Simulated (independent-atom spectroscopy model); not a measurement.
## Microprobe k-ratios of Bi₄Te₃

Material: Bi₄Te₃, density 8.448 g/cm³ (from a cell in the Crystallography Open Database). k-ratios are calculated against notional pure-element standards by Monte Carlo with 8000 tracks; absorption is included, secondary fluorescence is not, and H to Be give no line.

Beam 10 keV at normal incidence, take-off angle 40°.

```tsv
line	mass share (%)	k-ratio	k / mass fraction	escaping fraction	mean depth (nm)
Bi Mα	68.6	0.657	0.96	0.87	110
Te Lα	31.4	0.308	0.98	0.88	94
```

Run: 0.34 s of CPU time on 1 thread of Intel(R) Xeon(R) Processor @ 2.60GHz (shared host), peak memory 0.87 GiB. The time includes the standards where they had not yet been cached.
